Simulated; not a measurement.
# How far is this Al3Cu2 from the hull?

Computed with DFT PBE, scalar-relativistic, plane waves, PAW. Settings: cutoff 420 eV, Γ-centred meshes spaced at most about 0.3 Å⁻¹, and about 0.25 Å⁻¹ or finer for metals (2π included), Gaussian smearing. No spin polarisation.

Formation energies are uncorrected and refer to the elements' standard structures at the same level.

All energies are static (0 K, no zero-point motion).

The competitors are the elements and 6 reference phases of this chemical system (from databases or known types: Al2Cu, Al3Cu, Al3Cu2, Al4Cu9, AlCu, AlCu3), relaxed at the same level; other known phases may be missing.

The candidate was reached from: Nd2O3 type (P321), changed on relaxing.

```cif
data_structure
_symmetry_space_group_name_H-M 'P-62m'
_symmetry_Int_Tables_number 189
_cell_length_a 4.7828
_cell_length_b 4.7828
_cell_length_c 3.9667
_cell_angle_alpha 90.000
_cell_angle_beta 90.000
_cell_angle_gamma 120.000
_cell_volume 78.58
loop_
_atom_site_label
_atom_site_type_symbol
_atom_site_symmetry_multiplicity
_atom_site_Wyckoff_symbol
_atom_site_fract_x
_atom_site_fract_y
_atom_site_fract_z
_atom_site_occupancy
Al1 Al 3 f 0.32593 0.32593 0.00000 1
Cu1 Cu 2 d 0.33333 0.66667 0.50000 1
```

Task: Into what would it decompose?

Result: Its formation energy is -0.022 eV/atom. The lowest competing mixture at this composition is this:

| phase | space group | source | share of atoms | ΔE_f (eV/atom) |
| --- | --- | --- | --- | --- |
| AlCu | P-1 (No. 2) | Materials Project | 0.4000 | -0.220 |
| Al2Cu | Fm-3m (No. 225) | Materials Project | 0.6000 | -0.185 |

The mixture lies at -0.199 eV/atom, and the candidate lies 177 meV/atom above it. The candidate matches no cell in the subsets of the Crystallography Open Database and the Materials Project at hand. It is metastable at best. Whether it is a true minimum wasn't tested by phonons.
